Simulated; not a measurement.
**Formation energy of RaCu, relaxed from a CuAu-type start to space group Pm-3m (read at 0.02 Å)**

The computed numbers are results of PBEsol, scalar-relativistic (no spin polarisation) in a plane-wave PAW code at 600 eV, Γ-centred 8×8×8 mesh, 0.05 eV Gaussian smearing. The datasets are the program's generated set soft_2.

The structure was built from a prototype; whether the compound forms in it isn't claimed.

Symmetry: Pm-3m, No. 221, cubic system. Conventional cell: a = 3.963 Å, b = 3.963 Å, c = 3.963 Å, α = 90.00°, β = 90.00°, γ = 90.00°. Ra (site symmetry m-3m) is surrounded by 8 Cu at 3.43 Å. Around Cu (site symmetry m-3m) lie 8 Ra at 3.43 Å. (Shells end 15 % past the nearest neighbour.)

The elements were computed in their standard states with the same datasets, cutoff and functional (metals past bismuth relaxed, though not below 94.5 % of their measured volumes, the rest of the way estimated from pressure and bulk modulus). Total energies depend on the potentials used, so only differences within one code and one set of settings carry meaning.

Energy of the relaxed cell (2 atoms, smearing extrapolated to zero): -21773.695 eV. Elements, in eV/atom: Ra -15185.392, Cu -6588.777.

Q: What is the formation energy?

A: [-21773.695 − (1 × -15185.392 + 1 × -6588.777)] / 2 = 0.24 eV/atom, or 23 kJ per mole of atoms.

The value is for 0 K, without zero-point energy. A positive value means that this structure is unstable even against the elements at this level.

The calculation's cell holds 39 valence electrons, an odd number. Without magnetic order each band takes two, so one stays part-filled and the crystal must be a metal. (Only strong correlation, outside this picture, could make a Mott insulator of it.)

Spin–orbit coupling, which matters for such heavy elements, is left out.

Wall times with 2 atoms in the input, where recorded: PBEsol fixed-volume relaxation (4 runs), 9.5 to 11 s each; PBEsol single point, 14 s. They ran on 4 threads (processor not recorded). The times give a sense of scale, and aren't a controlled comparison. The program was a development build.
